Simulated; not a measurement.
A run. Input:

Input:
```yaml
crystal:
  lattice:
    - [3.6595132439, 0.0, 0.0]
    - [-1.829756622, 3.1692314347, 0.0]
    - [0.0, 0.0, 5.6604186876]
  atoms:
    - { symbol: Y, position: [0.3333333333, 0.6666666667, 0.75] }
    - { symbol: Y, position: [0.6666666667, 0.3333333333, 0.25] }
kpoints:
  mp_grid: { grid: [13, 13, 7] }
basis: { xc_grid: 2 }
hamiltonian:
  xc: pbe
  pseudopotentials: { kind: paw }
scf:
  occupations: { method: gaussian, width: 0.1 }
relax:
  f_tol: 0.002
  max_steps: 60
  cell: { stress_tol: 0.008 }
output: { eigenvalues: true }
```

Output (shortened):

```
Pseudopotential: Y, paw, valence charge 11
Functional definition: PBE
Crystal: 2 atoms, lattice volume = 65.649 Å³
Basis set: ecut = 420 eV, 1267 PW (Γ), exchange–correlation on 50×50×80 points (8 copies of the dense FFT grid, shifted against one another)
Bands: 15, of which v1, the nominal top of the filled ones, is band 11 counted from 1 (10 counted from 0)
Symmetry: 24 space group operations
Space group: P63/mmc (ITA 194), of the structure as read, at distance tolerance 4.0e-5 Å
k-points: 84 of 1183
SCF iter   1: F=—  HF=-7697.343478 eV  |F-HF|=—  |Δ(HF+E_count)|=         —  Δρ=1.69e-3  dr2=1.67e-3  ethr=1.77e-3  ⟨swp⟩=4.3  Hψ=5492  notcnv=0
preconditioner: auto → Kerker (q_TF=auto, 2.274 Å⁻¹)
SCF iter   2: F=—  HF=-7697.343936 eV  |F-HF|=—  |Δ(HF+E_count)|=   4.58e-4  Δρ=1.11e-3  dr2=6.91e-4  ethr=7.59e-6  ⟨swp⟩=2.0  Hψ=2709  notcnv=0
SCF iter   3: F=—  HF=-7697.344263 eV  |F-HF|=—  |Δ(HF+E_count)|=   3.27e-4  Δρ=2.44e-4  dr2=5.48e-5  ethr=3.14e-6  ⟨swp⟩=2.5  Hψ=1523  notcnv=0
SCF iter   4: F=—  HF=-7697.344243 eV  |F-HF|=—  |Δ(HF+E_count)|=   1.94e-5  Δρ=1.40e-4  dr2=8.54e-6  ethr=2.49e-7  ⟨swp⟩=2.5  Hψ=1818  notcnv=0
iter 5 did not close the SCF: its close was put off for the readings that it lacked (scf_convergence_deferred on its scf_iter line)
SCF iter   5: F=-7697.344244 eV  HF=-7697.344244 eV  |F-HF|=2.91e-9  |Δ(HF+E_count)|=   5.42e-7  Δρ=1.30e-5  dr2=6.90e-8  ethr=3.88e-8  ⟨swp⟩=2.1  Hψ=2036  notcnv=0
SCF iter   6: F=-7697.344244 eV  HF=-7697.344244 eV  |F-HF|=6.99e-9  |Δ(HF+E_count)|=   1.98e-8  Δρ=4.55e-6  dr2=1.08e-8  ethr=3.14e-10  ⟨swp⟩=2.5  Hψ=4804  notcnv=0
SCF 1 converged in 6 iterations: F = -7697.344244 eV  dr2 = 1.08e-8
relax step   1: F+E_penalty+E_count = -7697.34424391 eV  Δ(F+E_penalty+E_count) = +0.000e0 eV  max|allowed force component| = 4.626e-17 eV/Å  Δτ_max = 0.0000 Å  P = +0.103 GPa  Ω = 65.649 Å³  (6 SCF iters, dr2 threshold 1.00e-7 eV, accepted)
Crystal: 2 atoms, lattice volume = 65.821 Å³
iter 1 solved again at ethr=6.39e-8 eV; its pass at ethr=3.10e-3 eV (dr2=1.41e-5 eV) is discarded
SCF iter   1: F=—  HF=-7697.344414 eV  |F-HF|=—  |Δ(HF+E_count)|=         —  Δρ=8.12e-5  dr2=2.44e-6  ethr=6.39e-8  ⟨swp⟩=3.5  Hψ=9013  notcnv=0
preconditioner: auto → Kerker (q_TF=auto, 2.273 Å⁻¹)
SCF iter   2: F=—  HF=-7697.344412 eV  |F-HF|=—  |Δ(HF+E_count)|=   2.62e-6  Δρ=4.83e-5  dr2=8.83e-7  ethr=1.11e-8  ⟨swp⟩=1.2  Hψ=1409  notcnv=0
SCF iter   3: F=-7697.344412 eV  HF=-7697.344412 eV  |F-HF|=3.89e-9  |Δ(HF+E_count)|=   2.64e-7  Δρ=4.19e-6  dr2=7.81e-9  ethr=7.74e-10  ⟨swp⟩=2.7  Hψ=4918  notcnv=0
SCF 2 converged in 3 iterations: F = -7697.344412 eV  dr2 = 7.81e-9
relax step   2: F+E_penalty+E_count = -7697.34441190 eV  Δ(F+E_penalty+E_count) = -1.680e-4 eV  max|allowed force component| = 5.551e-17 eV/Å  Δτ_max = 0.0000 Å  P = -0.008 GPa  Ω = 65.821 Å³  energy of the carried Pulay correction = -4.055e-6 eV  (3 SCF …
Crystal: 2 atoms, lattice volume = 65.808 Å³
iter 1 solved again at ethr=7.63e-9 eV; its pass at ethr=3.10e-3 eV (dr2=1.68e-6 eV) is discarded
SCF iter   1: F=—  HF=-7697.344424 eV  |F-HF|=—  |Δ(HF+E_count)|=         —  Δρ=2.57e-5  dr2=2.86e-7  ethr=7.63e-9  ⟨swp⟩=3.2  Hψ=9002  notcnv=0
preconditioner: auto → Kerker (q_TF=auto, 2.273 Å⁻¹)
SCF iter   2: F=—  HF=-7697.344421 eV  |F-HF|=—  |Δ(HF+E_count)|=   3.04e-6  Δρ=1.60e-5  dr2=1.14e-7  ethr=1.30e-9  ⟨swp⟩=1.0  Hψ=1264  notcnv=0
SCF iter   3: F=-7697.344421 eV  HF=-7697.344421 eV  |F-HF|=2.02e-10  |Δ(HF+E_count)|=   2.97e-8  Δρ=1.40e-6  dr2=1.05e-9  ethr=1.20e-11  ⟨swp⟩=3.1  Hψ=5049  notcnv=0
SCF 3 converged in 3 iterations: F = -7697.344421 eV  dr2 = 1.05e-9
relax step   3: F+E_penalty+E_count = -7697.34442126 eV  Δ(F+E_penalty+E_count) = -9.356e-6 eV  max|allowed force component| = 9.252e-17 eV/Å  Δτ_max = 0.0000 Å  P =  0.000 GPa  Ω = 65.808 Å³  energy of the carried Pulay correction = -3.728e-6 eV  (3 SCF …
Crystal: 2 atoms, lattice volume = 65.808 Å³
iter 1 solved again at ethr=1.59e-7 eV; its pass at ethr=3.10e-3 eV (dr2=3.50e-5 eV) is discarded
SCF iter   1: F=—  HF=-7697.344429 eV  |F-HF|=—  |Δ(HF+E_count)|=         —  Δρ=1.83e-6  dr2=1.14e-9  ethr=1.59e-7  ⟨swp⟩=3.0  Hψ=9439  notcnv=0
preconditioner: auto → Kerker (q_TF=auto, 2.273 Å⁻¹)
SCF iter   2: F=—  HF=-7697.344425 eV  |F-HF|=—  |Δ(HF+E_count)|=   3.43e-6  Δρ=1.05e-6  dr2=4.93e-10  ethr=5.19e-12  ⟨swp⟩=3.0  Hψ=2575  notcnv=0
SCF iter   3: F=—  HF=-7697.344425 eV  |F-HF|=—  |Δ(HF+E_count)|=  2.36e-10  Δρ=3.03e-7  dr2=3.97e-11  ethr=2.24e-12  ⟨swp⟩=2.2  Hψ=1687  notcnv=0
SCF iter   4: F=—  HF=-7697.344425 eV  |F-HF|=—  |Δ(HF+E_count)|=  2.73e-12  Δρ=1.62e-7  dr2=5.68e-12  ethr=1.80e-13 (applied; sched 1.00e-12)  ⟨swp⟩=1.5  Hψ=1377  notcnv=0
SCF iter   5: F=-7697.344425 eV  HF=-7697.344425 eV  |F-HF|=1.82e-12  |Δ(HF+E_count)|=  3.64e-12  Δρ=1.80e-8  dr2=1.35e-13  ethr=1.00e-12  ⟨swp⟩=2.9  Hψ=5128  notcnv=0
SCF 4 converged in 5 iterations: F = -7697.344425 eV  dr2 = 1.35e-13
relax step   4: F+E_penalty+E_count = -7697.34442509 eV  Δ(F+E_penalty+E_count) = -3.837e-6 eV  max|allowed force component| = 4.626e-17 eV/Å  Δτ_max = 0.0000 Å  P =  0.000 GPa  Ω = 65.808 Å³  stress off target by 4.90e-4 GPa  SCF on the basis re-selected at …
basis re-selected at this cell: Δ(F+E_penalty+E_count) = -3.837e-6 eV, ΔP =  0.000 GPa vs the last step
the relaxation is at rest under the 24 symmetry operations that the run kept from its start: a minimum is not shown …
SCF converged after 5 iterations
Stability not checked: this state was not tested for a lower state beside it, because too few of the mixer's solves of this state at the end of the SCF gave a …
Free energy (F): -7697.344425 eV
Harris-Foulkes:  -7697.344425 eV  (|F-HF|=1.82e-12)
Internal energy: -7697.321867 eV  (E = F + TS)
E sigma→0 (E₀):  -7697.333146 eV
Entropy (-TS):   -0.022558 eV (-11.279 meV/atom)
Fermi energy:    9.312243 eV
--- Per-component energies (eV) ---
  E_band       = -244.302630
  E_kinetic    = 608.768800
  E_local      = -1230.207690  (includes V_loc(G=0)·N_el)
  E_nonlocal   = 100.227445
  E_hartree    = 390.159740
  E_xc         = -345.715422
  E_vxc        = -396.858302  (∫ρ·V_xc dr)
  E_paw        = -5650.714364  (= ΣΔE_a)
  E_vpaw       = -106.552375  (= ΣTr[D̂ρ^β])
  E_aug_tail   = 0.000007  (compensation charges beyond the density's cutoff)
  E_ewald      = -1569.840384
  E_smearing   = -0.022558  (= −TS)
  E_closure    =  0.000000  (closes the sum)
  Σ components = -7697.344425   (vs F -7697.344425, Δ=0.00e0)
  [band-id]    e_kinetic+e_local+e_nonlocal+2·e_hartree+e_vxc+e_vpaw+e_augmentation_tail = -244.302634   (vs E_band -244.302630, Δ=-4.15e-6)
--- Forces (eV/Å), atoms counted from 1 ---
  atom   1  Y      0.00000000     0.00000000     0.00000000
  atom   2  Y      0.00000000     0.00000000     0.00000000
  max |Σ_I F_I| component: 1.85e-17 eV/Å
--- Stress (GPa, compression-positive) ---
       -0.000442       0.000000       0.000000
        0.000000      -0.000442       0.000000
        0.000000       0.000000       0.000490
  P = ⅓ Tr σ = -0.0001 GPa (-0.001 kbar)
--- Band table (eV; the first three rows and the last of 84) ---
  k-point 0: bands = ["-33.3472", "-33.2710", "-13.6400", "-13.1673", "-13.1673", "-13.0737", "-13.0737", "-13.0340", "4.6689", "7.4857", "10.2546", "11.0458", "11.0458", "11.4321", "11.6687"]
  k-point 1: bands = ["-33.3434", "-33.2748", "-13.6116", "-13.1627", "-13.1627", "-13.0783", "-13.0783", "-13.0658", "4.8037", "7.3915", "10.1328", "10.9646", "10.9646", "11.2989", "11.5484"]
  k-point 2: bands = ["-33.3330", "-33.2855", "-13.5313", "-13.1538", "-13.1498", "-13.1498", "-13.0914", "-13.0914", "5.1909", "7.0485", "10.0029", "10.8721", "10.8721", "10.9468", "11.2888"]
  k-point 83: bands = ["-33.2727", "-33.2710", "-13.5174", "-13.5122", "-13.3798", "-13.3371", "-13.1451", "-13.1356", "8.6480", "8.6765", "9.1029", "9.2343", "9.6894", "9.8238", "11.8512"]
--- Relaxed structure (3 steps of the walk, 3 accepted, 1 SCFs on fresh bases) ---
  F+E_penalty+E_count = -7697.34442509 eV   max|allowed force component| = 4.626e-17 eV/Å   (the final SCF, on the basis selected at the relaxed cell)
  cell:  # Å, volume = 65.8079 Å³
    - [3.6575826917438965, 2.8852385247423944e-11, 0.0]
    - [-1.828791345896935, 3.1675595274780557, 0.0]
    - [0.0, 0.0, 5.68014387680406]
  atoms:
    - { symbol: Y, position: [0.3333333333333333, 0.6666666666666667, 0.75] }
    - { symbol: Y, position: [0.6666666666666667, 0.3333333333333333, 0.25] }
```

Cost: about 23 core-seconds (a rough figure) on shared cores.

Space group P6_3/mmc (hcp (Mg type)). Symmetry was held in the PBE relaxation. The run is not spin-polarised. Scalar-relativistic: spin–orbit coupling is off unless named, which matters more the heavier the elements.

Potentials: the later of the program's two PAW sets.

The program is a plane-wave DFT code.
